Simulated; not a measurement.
In plane-wave PAW PBE, NaCuO2 in the monoclinic phase (C2/m; Na on 2c, Cu on 2a, O on 4i) relaxes to a = 6.664 Å, b = 2.771 Å, c = 6.122 Å, β = 120.3°. Cu has 4 nearest neighbours from 1.85 Å (square planar). Its formation energy from the elements is -0.97 eV/atom, with no fitted shifts.

The Kohn–Sham gap is 0.48 eV (indirect).

The workflow started from a Materials Project entry (that database holds measured and hypothetical structures alike); the Crystallography Open Database files this formula in space group No. 12, but the cells were not matched. Whether it is the stable phase at ambient conditions was not checked. Symmetry was held in the PBE relaxation; its stability against distortions is not shown here. No spin polarisation was allowed. No Hubbard U is applied. The references are the lowest solids computed at this level, not always the standard phases (solids in place of the gases).

Potentials: the later of the program's two PAW sets.
